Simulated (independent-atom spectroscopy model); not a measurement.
Electron backscattering and penetration of Sm₂Ga₂Co₁₅

Material: Sm₂Ga₂Co₁₅, density 8.751 g/cm³ (from a DFT-relaxed cell). Monte Carlo simulation with 6000 electron tracks, free-atom Dirac elastic cross sections and the Joy-Luo stopping power; no straggling, secondaries or channelling.

Input settings:

```yaml
task: "sem"
elements: ["Sm", "Ga", "Co"]
counts: [2, 2, 15]
density: 8.751   # g/cm^3
beam_energy: [5, 7, 30]   # keV
tilt: 30   # deg
```

Beam tilt 30° from the normal.

```
beam (keV)  backscatter coefficient  mean exit energy / beam energy  depth holding 99 % of tracks (nm)  median deposition depth (nm)  radius holding 90 % of exits (nm)
         5                     0.37                            0.71                                110                            32                                 63
         7                     0.38                            0.71                                190                            55                                100
        30                     0.40                            0.72                               2000                           600                               1200
```

Run: 1.3 s of CPU time on 1 thread of Intel(R) Xeon(R) Processor @ 2.60GHz (shared host), peak memory 0.87 GiB.
